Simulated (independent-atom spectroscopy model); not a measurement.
Simulated: specular X-ray reflectivity by Parratt recursion with Névot-Croce roughness and Henke factors; no beam divergence or background; θ is the grazing angle of incidence, not 2θ. Photon energy 6930.3 eV (λ = 1.7890 Å).

Question: A film of WO₃ lies on MgO (density 3.58 g/cm³, roughness 0.34 nm). What thickness, density and surface roughness give this curve?

```
θ (°)  log₁₀ R
  0.1    -0.02
 0.15    -0.03
  0.2    -0.04
 0.25    -0.06
  0.3    -0.09
 0.35    -0.22
  0.4    -0.46
 0.45    -0.91
  0.5    -1.57
 0.55    -1.93
  0.6    -1.82
 0.65    -1.85
  0.7    -2.05
 0.75    -2.41
  0.8    -2.90
 0.85    -3.04
  0.9    -2.86
 0.95    -2.78
    1    -2.87
 1.05    -3.11
  1.1    -3.54
 1.15    -4.05
  1.2    -3.90
 1.25    -3.64
  1.3    -3.57
 1.35    -3.66
  1.4    -3.93
 1.45    -4.45
  1.5    -5.21
 1.55    -4.72
  1.6    -4.36
 1.65    -4.27
  1.7    -4.35
 1.75    -4.63
  1.8    -5.20
 1.85    -7.37
  1.9    -5.49
 1.95    -5.03
    2    -4.91
 2.05    -4.98
```

Answer: The curve was made with thickness 14.2 nm, density 6.32 g/cm³ and roughness 0.76 nm. In a fit the fringe spacing fixes the thickness, the fringe contrast, and the critical angle where the film's is the higher one, the density, and the decay at high angle the roughness. Three successive clear minima on this grid, from 1.15° to 1.85°, give λ/(2Δsin θ) ≈ 15 nm without a refraction correction.
